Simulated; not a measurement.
Eu:
```xyz
1
Lattice="0.0000 2.7628 2.7628 2.7628 0.0000 2.7628 2.7628 2.7628 0.0000" Properties=species:S:1:pos:R:3 pbc="T T T"
Eu     0.0000     0.0000     0.0000
```
Starting moments (μB, in the order of the atoms Eu): 7.8.

Relaxed with r²SCAN.

Which orbitals make up the states near the Fermi level in plane-wave PAW r²SCAN?

Within 0.5 eV of the Fermi level: Eu 4f 55 %, Eu 5d 37 %, Eu 6s 5 %. The 4f share depends strongly on the window, whose lower edge cuts into the 4f peak just below −0.5 eV; at the Fermi level itself the states are mostly Eu 5d. Projections are on Löwdin-orthogonalised atomic valence shells; empty p or d shells of many metals are not among them.

Tabulate the density of states.

States/eV per cell of 1 atom, in 0.25 eV bins, energy from the Fermi level.

```tsv
E (eV)	total	Eu 5d	Eu 4f	Eu 6s
-5.05	0.00	0.00	0.00	0.00
-4.80	0.02	0.00	0.00	0.02
-4.55	0.04	0.00	0.00	0.04
-4.30	0.06	0.00	0.00	0.06
-4.05	0.08	0.00	0.00	0.07
-3.80	0.09	0.01	0.00	0.08
-3.55	0.11	0.02	0.00	0.09
-3.30	0.13	0.02	0.00	0.10
-3.05	0.16	0.04	0.00	0.12
-2.80	0.22	0.06	0.00	0.15
-2.55	0.27	0.08	0.00	0.17
-2.30	0.34	0.13	0.00	0.19
-2.05	0.47	0.23	0.00	0.21
-1.80	0.54	0.29	0.01	0.21
-1.55	0.67	0.42	0.02	0.20
-1.30	0.69	0.43	0.06	0.18
-1.05	0.76	0.42	0.17	0.16
-0.80	10.92	0.97	9.77	0.14
-0.55	17.45	0.76	16.42	0.18
-0.30	1.81	0.86	0.76	0.15
-0.05	1.69	1.16	0.31	0.13
0.20	1.52	1.08	0.16	0.14
0.45	1.42	1.16	0.10	0.10
0.70	1.33	1.12	0.07	0.06
0.95	1.01	0.83	0.05	0.06
1.20	1.70	1.45	0.04	0.10
1.45	1.60	1.42	0.03	0.05
1.70	1.26	1.08	0.03	0.05
1.95	1.15	1.04	0.02	0.04
2.20	1.71	1.60	0.03	0.04
2.45	1.78	1.57	0.05	0.08
2.70	1.59	1.37	0.05	0.10
2.95	1.47	1.27	0.04	0.08
3.20	1.12	0.98	0.03	0.05
3.45	1.12	1.02	0.02	0.03
3.70	1.36	1.27	0.04	0.02
3.95	1.46	1.29	0.09	0.04
4.20	1.54	1.28	0.14	0.05
4.45	1.36	1.08	0.15	0.05
4.70	1.41	1.07	0.19	0.05
```

Space group Fm-3m (fcc (Cu type)). The cell is a constructed one: a structure type filled with these elements; the Crystallography Open Database copy checked does not list it. It is not the phase usual at ambient conditions (space group No. 229). The cell was relaxed with r²SCAN under the symmetry of its start; its stability against distortions is not shown here. Magnetic state: ferromagnetic, chosen from 3 collinear starts compared on coarse meshes (ties went to the first, and starts can fall back to one state), not a proven ground state. Caveat: open 4f shells can settle in a state that is not the lowest. Other orbital occupations within this spin state were not tried. No Hubbard U is applied. Spin–orbit coupling is left out wherever it is not named.

Potentials: the later of the program's two PAW sets.
